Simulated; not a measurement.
Consider the following.

MnF₂:
```
CELL_PARAMETERS angstrom
      3.49043    -3.49043     0.00000
      3.49043     3.49043     0.00000
      0.00000     0.00000     3.32089
ATOMIC_POSITIONS crystal
  Mn 0.00000 0.00000 0.00000
  Mn 0.50000 0.50000 0.50000
  F  0.30349 0.69651 0.00000
  F  0.80349 0.80349 0.50000
  F  0.69651 0.30349 0.00000
  F  0.19651 0.19651 0.50000
```
The run is spin-polarised.

This is the PBE-relaxed structure.

Q: All from PBE (plane waves, PAW), unless another level is named. Estimate the magnetic order.

A: antiferromagnetic.

Space group P4_2/mnm (rutile). The PBE relaxation kept the symmetry of its start, as lowered by the spin order. Magnetic state: antiferromagnetic, chosen from 5 collinear starts compared on coarse meshes (ties went to the first, and starts can fall back to one state), not a proven ground state. No Hubbard U is applied.

Potentials: the later of the program's two PAW sets.
